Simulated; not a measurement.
NiO (nearly rock salt, R-3m) at seven volumes, PBEsol in a plane-wave PAW code, shape and atoms relaxed at each. One row is withheld.

```tsv
V (Å³/atom)	P (GPa)
7.954	26.03
8.216	15.86
8.478	7.26
8.740	-0.01
9.003	-6.18
9.265	-11.40
9.527	?
```

Question: Fit the shown pressures and predict the withheld one.

Answer: Third-order Birch–Murnaghan: P = (3/2)B₀(x^(7/2) − x^(5/2))[1 + (3/4)(B′ − 4)(x − 1)] with x = (V₀/V)^(2/3). Least squares on the six rows gives V₀ = 8.740 Å³/atom, B₀ = 222.9 GPa, B′ = 4.55. At V = 9.527, x = 0.9441 and P = -15.80 GPa. The run itself gave -15.81 GPa.

The cell lies within 0.08 Å of space group Fm-3m (rock salt), so the lower symmetry may be a remainder of the relaxation or due to the spin order. Symmetry was held in the PBEsol relaxation, as lowered by the spin order. Magnetic state: antiferromagnetic, chosen from 5 collinear starts compared on coarse meshes (ties went to the first, and starts can fall back to one state), not a proven ground state. Textbook magnetic order: antiferromagnetic. No Hubbard U is applied.

Potentials: the later of the program's two PAW sets.
